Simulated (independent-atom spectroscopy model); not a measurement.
## Angle-resolved photoemission from 3.2 nm InP on Si

Model calculation of the angle-resolved photoelectron peak ratio of a uniform film on a substrate, with effective attenuation lengths from TPP-2M inelastic mean free paths (nominal band gaps) corrected for elastic scattering by the single-scattering albedo, Dirac-Hartree-Slater cross sections, magic-angle geometry in the dipole approximation. Angles are from the surface normal. Film InP (4.25 g/cm³) on Si (2.33 g/cm³), photon energy 1486.7 eV, peaks In 3d5/2 (film) and Si 2s (substrate).

Attenuation lengths: 2.09 nm for the film peak in the film, 2.58 nm for the substrate peak in the film and 2.75 nm in the substrate.

The ratio is R = R∞·[1 − exp(−d/(L_f cos θ))]/exp(−d/(L_s cos θ)), with L_f and L_s the first two lengths and R∞ = 3.666 the ratio of the bulk signals, which holds the third.

| emission angle (°) | film/substrate ratio |
| --- | --- |
| 0 | 9.90 |
| 10 | 10.2 |
| 20 | 11.0 |
| 30 | 12.7 |
| 40 | 15.9 |
| 45 | 18.7 |
| 50 | 22.8 |
| 55 | 29.5 |
